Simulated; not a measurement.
A starting guess for WSe2:

```yaml
crystal:
  lattice:
    - [-2.55420, 2.55420, 6.42026]
    - [2.55420, -2.55420, 6.42026]
    - [2.55420, 2.55420, -6.42026]
  atoms:
    - { symbol: W, position: [0.50000, 0.50000, 0.00000] }
    - { symbol: W, position: [0.25000, 0.75000, 0.50000] }
    - { symbol: Se, position: [0.29190, 0.29190, 0.00000] }
    - { symbol: Se, position: [0.04190, 0.54190, 0.50000] }
    - { symbol: Se, position: [0.45810, 0.95810, 0.50000] }
    - { symbol: Se, position: [0.70810, 0.70810, 0.00000] }
```

### Question
What pressure and largest force component does r²SCAN (plane waves, PAW) find here?

### Answer
-10.6 GPa and 0.85 eV/Å.

### Question
Cell and atoms are relaxed under the start's symmetry. What changes?

### Answer
The volume shrinks by 17.6 % and the energy changes by -146 meV/atom; space group I4_1/amd. Structure at the end of this first relaxation, on a coarse k-mesh:
```yaml
crystal:
  lattice:
    - [-2.50173, 2.50173, 5.51744]
    - [2.50173, -2.50173, 5.51744]
    - [2.50173, 2.50173, -5.51744]
  atoms:
    - { symbol: W, position: [0.50000, 0.50000, 0.00000] }
    - { symbol: W, position: [0.25000, 0.75000, 0.50000] }
    - { symbol: Se, position: [0.27102, 0.27102, 0.00000] }
    - { symbol: Se, position: [0.02102, 0.52102, 0.50000] }
    - { symbol: Se, position: [0.47898, 0.97898, 0.50000] }
    - { symbol: Se, position: [0.72898, 0.72898, 0.00000] }
```

The cell is a constructed one: a structure type filled with these elements; neither database checked (COD, Materials Project) lists it. It is not the phase usual at ambient conditions (space group No. 194). The cell was relaxed with r²SCAN under the symmetry of its start; its stability against distortions is not shown here. The run is not spin-polarised. Scalar-relativistic: spin–orbit coupling is off unless named, which matters more the heavier the elements.

Potentials: the later of the program's two PAW sets.
